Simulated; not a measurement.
Trajectory cell Al48N48 of wurtzite AlN

Level of theory: DFT, PBEsol, PAW, plane waves.

Command:

```sh
dft run in.yaml --threads 2 --pin off --max-ram 30400MiB --runs-dir r --events-out ev --progress --plain --backend cuda --devices 0, --max-vram 18GiB
```

The input less its lattice and atoms:

```yaml
accuracy: low
kpoints:
  mp_grid: { grid: [1, 1, 1] }
hamiltonian:
  xc: pbesol
scf:
  occupations: { method: fermi_dirac, width: 0.1 }
md:
  ensemble: nvt_langevin
  timestep: 2.5
  n_steps: 240
  temperature: 300
  temperature_schedule: [{ n_steps: 120, end_temperature: 300 }, { n_steps: 120, end_temperature: 300 }]
  friction: 0.02
  initial_velocities: maxwell_boltzmann
  seed: 1
```

Start:

```xyz
96
Lattice="9.3508 0.0000 0.0000 0.0000 10.7974 0.0000 0.0000 0.0000 9.9770" Properties=species:S:1:pos:R:3 pbc="T T T"
Al    1.5778    0.9067    2.4732
Al    1.5498    0.8780    7.4823
Al    9.3481    3.6195    2.4362
Al    0.0147    3.5839    7.4795
Al    4.6702    0.8991    2.4750
Al    4.7020    0.9107    7.4534
Al    3.1443    3.5732    2.4608
Al    3.1033    3.6163    7.4686
Al    1.5394    6.3174    2.4684
Al    1.5381    6.3060    7.4761
Al    9.3418    9.0065    2.4717
Al    9.3503    9.0037    7.5015
Al    7.8026    0.8739    2.4872
Al    7.7843    0.8940    7.4483
Al    6.2220    3.6169    2.4776
Al    6.2251    3.5936    7.4516
Al    4.6620    6.2967    2.4802
Al    4.6654    6.2812    7.4479
Al    3.1056    8.9976    2.5010
Al    3.1347    8.9879    7.4609
Al    7.7629    6.3367    2.4648
Al    7.8020    6.3125    7.4353
Al    6.1995    9.0044    2.4537
Al    6.2217    9.0160    7.4639
Al    0.0010    1.8115    4.9790
Al    9.3388    1.7926    9.9610
Al    3.1053    1.7891    4.9852
Al    3.1046    1.7754    0.0108
Al    1.5767    4.4816    4.9636
Al    1.5824    4.5057    0.0106
Al    9.3375    7.2617    4.9624
Al    0.0053    7.2200    9.9314
Al    6.2442    1.7778    4.9884
Al    6.2097    1.8053    9.9581
Al    4.6723    4.4827    4.9962
Al    4.6849    4.5592    9.9376
Al    3.1230    7.2113    4.9561
Al    3.0940    7.1931    9.9747
Al    1.5869    9.8625    4.9882
Al    1.5151    9.8921    9.9615
Al    7.8164    4.4949    4.9636
Al    7.7593    4.4764    9.9534
Al    6.2362    7.2019    4.9214
Al    6.2123    7.1738    9.9606
Al    4.6979    9.8362    4.9979
Al    4.6703    9.9066    0.0007
Al    7.7911    9.8846    5.0036
Al    7.8263    9.9220    9.9487
N     0.0301    1.7655    1.9061
N     9.3319    1.8353    6.8429
N     3.1268    1.8062    1.8841
N     3.1139    1.7766    6.8961
N     1.5513    4.4724    1.9023
N     1.5830    4.4871    6.8491
N     9.3338    7.2213    1.9057
N     9.3377    7.1740    6.8765
N     6.1998    1.8115    1.9050
N     6.2869    1.7996    6.9016
N     4.6553    4.5001    1.9220
N     4.6692    4.4992    6.8538
N     3.1075    7.1606    1.8770
N     3.1182    7.1835    6.8756
N     1.5570    9.8872    1.8993
N     1.5896    9.9060    6.8748
N     7.7699    4.5093    1.8963
N     7.8033    4.5090    6.9117
N     6.2112    7.2350    1.9139
N     6.2255    7.1931    6.8581
N     4.6876    9.9210    1.8561
N     4.7002    9.8699    6.8939
N     7.8129    9.9163    1.8930
N     7.8061    9.9049    6.8790
N     1.5876    0.8992    4.3896
N     1.5470    0.9255    9.3450
N     9.3361    3.6027    4.3951
N     9.3188    3.5901    9.3839
N     4.6933    0.9444    4.3456
N     4.6471    0.9103    9.4033
N     3.1369    3.6167    4.4051
N     3.0853    3.5853    9.3862
N     1.5665    6.3013    4.3847
N     1.5417    6.2925    9.3695
N     0.0050    9.0006    4.3965
N     9.3216    9.0147    9.3564
N     7.7877    0.9206    4.3597
N     7.8076    0.9193    9.3983
N     6.2330    3.6335    4.3873
N     6.2383    3.5968    9.3709
N     4.6787    6.2747    4.3714
N     4.6812    6.2677    9.3565
N     3.1236    8.9881    4.3792
N     3.1237    8.9868    9.3566
N     7.7857    6.2690    4.3992
N     7.8009    6.3045    9.4018
N     6.2537    8.9970    4.3749
N     6.2541    9.0104    9.3875
```

Some of the steps:

```
step  free energy without the kinetic part, less step 0 (eV)  temperature (K)  largest force component (eV/Å)
   0                                                   0.000              297                            1.98
   5                                                   1.559              191                            1.77
  10                                                   1.660              217                            2.31
  15                                                   2.250              227                            2.05
  20                                                   2.329              249                            2.06
  25                                                   2.261              292                            3.51
  30                                                   2.129              296                            2.84
  35                                                   2.597              282                            3.34
  40                                                   2.698              268                            2.20
  45                                                   2.456              295                            2.52
  50                                                   2.243              274                            2.25
  55                                                   1.638              335                            2.79
  60                                                   2.488              275                            2.08
  65                                                   2.173              289                            2.04
  70                                                   2.452              286                            3.18
  75                                                   2.670              282                            2.31
  80                                                   2.659              299                            2.39
  85                                                   2.439              313                            2.25
  90                                                   2.754              327                            2.62
  95                                                   2.820              335                            1.97
 100                                                   2.778              353                            2.12
 105                                                   3.495              290                            2.80
 110                                                   2.460              378                            1.96
 115                                                   2.766              327                            1.87
 120                                                   3.167              288                            2.46
 125                                                   2.700              303                            2.34
 130                                                   2.456              315                            2.13
 135                                                   2.314              322                            2.47
 140                                                   2.587              331                            2.45
 145                                                   2.806              296                            2.41
 150                                                   2.745              307                            2.56
 155                                                   2.324              334                            2.87
 160                                                   2.899              273                            2.43
 165                                                   2.586              301                            1.94
 170                                                   2.469              283                            2.20
 175                                                   2.034              294                            2.54
 180                                                   2.384              260                            2.41
 185                                                   2.306              277                            2.16
 190                                                   2.401              267                            2.24
 195                                                   2.498              312                            2.26
 200                                                   2.690              298                            2.20
 205                                                   2.356              324                            1.81
 210                                                   3.139              326                            2.99
 215                                                   2.772              335                            2.59
 220                                                   2.477              327                            2.80
 225                                                   2.935              294                            2.48
 230                                                   2.526              325                            2.63
 235                                                   2.545              315                            2.55
 240                                                   2.272              336                            1.96
```

End:

```
Al N
1.0
     9.35079    0.00000    0.00000
     0.00000   10.79736    0.00000
     0.00000    0.00000    9.97702
Al N
48 48
Cartesian
  1.5531 1.0310 2.4684
  1.5668 0.9694 7.4556
  0.0658 3.7736 2.4806
  0.0106 3.7424 7.3428
  4.6939 1.0089 2.5173
  4.7148 0.9360 7.4386
  3.1196 3.7634 2.4969
  3.0812 3.7346 7.4672
  1.5917 6.4177 2.5374
  1.5438 6.4165 7.4993
  9.3425 9.0452 2.5635
  0.0299 8.9804 7.5134
  7.8430 1.0085 2.4085
  7.8712 0.9088 7.4617
  6.2510 3.6744 2.4714
  6.2363 3.6386 7.4894
  4.6511 6.3505 2.4740
  4.6837 6.3734 7.4385
  3.0685 9.1080 2.4651
  3.0979 9.0659 7.3942
  7.7721 6.4606 2.5604
  7.8396 6.3582 7.4909
  6.2002 9.1202 2.4369
  6.2904 9.1035 7.4771
  9.3372 1.8425 4.9293
  9.3495 1.9403 9.8831
  3.1011 1.8590 5.0120
  3.0733 1.9239 9.9275
  1.6077 4.5993 4.9180
  1.6714 4.5525 9.8808
  9.2648 7.2694 4.9965
  0.0630 7.3165 9.9644
  6.2969 1.8077 5.0085
  6.2323 1.8633 0.0041
  4.6778 4.5455 4.9552
  4.7092 4.6238 9.9450
  3.1073 7.2725 4.8882
  3.1228 7.2865 9.9367
  1.5051 9.9676 4.9633
  1.5121 10.0314 0.0352
  7.7844 4.5432 4.9726
  7.8591 4.6596 0.0280
  6.1644 7.3302 4.9753
  6.2406 7.2744 0.0075
  4.6579 10.0270 4.9479
  4.5944 10.0095 9.9208
  7.7273 9.9713 4.9148
  7.7853 9.9327 9.9514
  9.3327 1.9379 1.8913
  0.0611 1.9152 6.8643
  3.1723 2.0207 1.9216
  3.0752 1.8544 6.8932
  1.5603 4.6025 1.8709
  1.5732 4.5820 6.9185
  0.0739 7.2606 1.9190
  0.0020 7.2264 6.8775
  6.2753 1.8138 1.8601
  6.3348 1.8059 6.8921
  4.7413 4.6046 1.8998
  4.7236 4.5675 6.8664
  3.1819 7.2919 1.8473
  3.1055 7.2910 6.8263
  1.4633 9.9907 1.9169
  1.5537 9.8986 6.8241
  7.7384 4.6614 1.9219
  7.7663 4.5850 6.8887
  6.2802 7.3186 1.9019
  6.2705 7.3035 6.7942
  4.5775 10.0347 1.8693
  4.6608 9.9672 6.8420
  7.7494 9.9911 1.9452
  7.8741 9.8740 6.8632
  1.5194 0.9496 4.4244
  1.6130 1.0065 9.3651
  0.0113 3.6903 4.4041
  9.2885 3.7001 9.2842
  4.6588 0.9919 4.3461
  4.6084 1.0283 9.3509
  3.0481 3.6209 4.4254
  3.2269 3.6450 9.3311
  1.5090 6.4201 4.3557
  1.6287 6.3797 9.4115
  9.2982 9.0520 4.3981
  0.0305 9.1352 9.4337
  7.7740 0.9775 4.3397
  7.8353 0.9803 9.4217
  6.2807 3.6464 4.3594
  6.2749 3.6932 9.3720
  4.5841 6.3258 4.3943
  4.6827 6.3655 9.3299
  3.0828 9.0731 4.2933
  2.9934 9.0628 9.2843
  7.7483 6.4223 4.4323
  7.7946 6.4719 9.3201
  6.1931 9.0794 4.4340
  6.1699 9.0821 9.4011
```

The run ended as planned.

Time: 13 min of wall time on one NVIDIA H100 with 2 processor threads, on a host shared with other runs; peak host memory 1.3 GiB.
